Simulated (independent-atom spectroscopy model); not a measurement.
Calculated thin-foil intensities (RBEB ionisation, xraylib yields and rates) for an ideal detector. Only a fixed set of main lines is modelled (Kα, Kβ; from Sc Lℓ, Lη, Lα, Lβ1-4,6,15, Lγ1-3; from Gd Mα and Mβ, which are rough), and Siegbahn partners within 80 eV are merged at their weighted mean. Lines under 0.5 % are left out. Conditions: 200 keV beam, spectrum up to 40 keV.

Task: Every element of the compound shows at least one peak. Which elements are present, and in what ratio?

```tsv
energy (keV)	relative intensity
0.277	20.3
0.392	46.4
2.622	100.0
2.816	8.1
5.177	4.1
5.817	1.2
5.843	99.8
6.438	6.6
6.457	44.3
6.571	9.6
6.617	0.95
6.844	16.7
7.484	7.7
7.784	3.9
```

In this model the signal per atom, relative to the largest, is 0.407 for the peak at 0.277, 0.464 for the peak at 0.392, 1.00 for the peak at 2.622, 0.998 for the peak at 5.843.

Result: Eu₂CN₂Cl₂. Assignments: 0.277 C Kα1,2, 0.392 N Kα1,2, 2.622 Cl Kα1,2, 2.816 Cl Kβ1,3, 5.177 Eu Lℓ, 5.817 Eu Lη, 5.843 Eu Lα1,2, 6.438 Eu Lβ4, 6.457 Eu Lβ1, 6.571 Eu Lβ3, 6.617 Eu Lβ6, 6.844 Eu Lβ2,15, 7.484 Eu Lγ1, 7.784 Eu Lγ2,3. Intensity over signal per atom gives C 20.3/0.407 ≈ 50, N 46.4/0.464 ≈ 100, Cl 100.0/1.00 ≈ 100, Eu 99.8/0.998 ≈ 100, in the ratio 1 : 2 : 2 : 2.
